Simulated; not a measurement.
NbP (I4_1md), relaxed and computed with several functionals (plane waves, PAW).

| functional | a (Å) | c (Å) | V (Å³/atom) | ΔH_f (eV/atom) |
|---|---|---|---|---|
| LDA | 3.304 | 11.230 | 15.32 | -1.12 |
| PBE | 3.347 | 11.428 | 16.00 | -1.04 |
| r²SCAN | 3.340 | 11.450 | 15.96 | -1.11 |

All cells were relaxed under the symmetry of their starts (and spin orders); stability against distortions was not tested throughout. Rows with no word on spin ran without spin polarisation. Spin–orbit coupling is left out wherever it is not named.

Potentials: the later of the program's two PAW sets.

The program is a plane-wave DFT code.

Formation energies count from the lowest solids of the elements computed at the same level, not from gases.
